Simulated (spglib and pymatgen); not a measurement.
**TaRu in Pm-3m**

```cif
data_RuTa
_chemical_formula_sum 'Ta1 Ru1'
_space_group_name_H-M_alt 'Pm-3m'
_space_group_IT_number 221
_space_group_name_Hall '-P 4 2 3'
_cell_length_a 3.17884
_cell_length_b 3.17884
_cell_length_c 3.17884
_cell_angle_alpha 90.000
_cell_angle_beta 90.000
_cell_angle_gamma 90.000
loop_
_atom_site_label
_atom_site_type_symbol
_atom_site_symmetry_multiplicity
_atom_site_Wyckoff_symbol
_atom_site_fract_x
_atom_site_fract_y
_atom_site_fract_z
_atom_site_occupancy
Ta1 Ta 1 b 0.50000 0.50000 0.50000 1
Ru1 Ru 1 a 0.00000 0.00000 0.00000 1
```

**Question.** Do the factor-group analysis of the Γ-point phonons.

**Answer.** Point group m-3m, 2 atoms in the primitive cell, 6 modes. Γ = 2T1u. Acoustic: T1u. IR active: T1u. Raman active: none. Silent: none. (Labels as in phonopy's character tables, standard setting.)

Structure: Materials Project mp-12110, relaxed with DFT. Analysis: spglib and pymatgen, 0.01 Å.
